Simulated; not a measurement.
ZnSiP₂ (chalcopyrite)

```xyz
8
Lattice="-2.6888 2.6888 5.2330 2.6888 -2.6888 5.2330 2.6888 2.6888 -5.2330" Properties=species:S:1:pos:R:3 pbc="T T T"
Zn     0.0000     2.6888     2.6165
Zn     0.0000     0.0000     0.0000
Si     2.6888     0.0000     2.6165
Si     0.0000     0.0000     5.2330
P      1.3444     1.4348    -1.3083
P      1.3444     1.2540     3.9248
P      3.9428     1.3444     1.3083
P     -1.2540     1.3444     6.5413
```

The slice is a (001) plane (indices of the conventional cell) through the point (0.608, 0.625, 0.483) (fractional), spanned by u = [101] and v = [011] in vectors of this cell: u (5.38 Å) and v (5.38 Å, at 90° to u). It covers one period; positions are fractions (u, v).

Level of theory: r2SCAN (plane waves to 500 eV, PAW, scalar-relativistic). k mesh 9×9×9. Near the nuclei the fields are pseudised (PAW); where an atom keeps semicore shells as valence, they peak there. Relaxed ZnSiP2 has the space group of a phase filed in the COD or a table of measured cells, and wasn't matched to it further. ZnSiP2 was relaxed with its symmetry unable to fall.

### Question
Predict the map of the density of the highest valence band (whole band, smooth part) on the slice.

### Answer
```
|.:=++-:.             .:-++=:|
|*###+-:.             .:-+**+|
|@@@%+-:.             .:-=*#%|
|@@%#+-:..            ..:=+#%|
|##*+=-:........       .::=+*|
|===--:............     ..:-=|
|:::::......:::::::..    ..::|
|..........:--====-:..     ..|
| ........:-=+*##*+=:..      |
|       ..:-+#%@@%#+-:..     |
|        .:-*%@@@%#*=-:.     |
|        .:-+###*+**+-:.     |
|        .:-++=:.:=++-:.     |
|        .:-==-  .-=+-:.     |
|        .:-++=:.:=++-:.     |
|        .:-+###*+**+-:.     |
|        .:-*%@@@%#*=-:.     |
|       ..:-+#%@@%#+-:..     |
| ........:-=+*##*+=:..      |
|..........:--====-:..     ..|
|:::::......:::::::..    ..::|
|===--:............     ..:-=|
|##*+=-:........       .::=+*|
|@@%#+-:..            ..:=+#%|
|@@@%+-:.             .:-=*#%|
|*###+-:.             .:-+**+|
|.:=++-:.             .:-++=:|
| .-+=-..            ..:-+=- |
```
Scale: ten equal steps from 0.000 (start of ' ') to 0.064 (end of '@'), in the order ' .:-=+*#%@'. Values: density of the highest valence band (whole band, smooth part) in e/Å³. The map has 28 points along u (one character each, u = 0 at the left) and 28 along v (v = 0 in the bottom row).
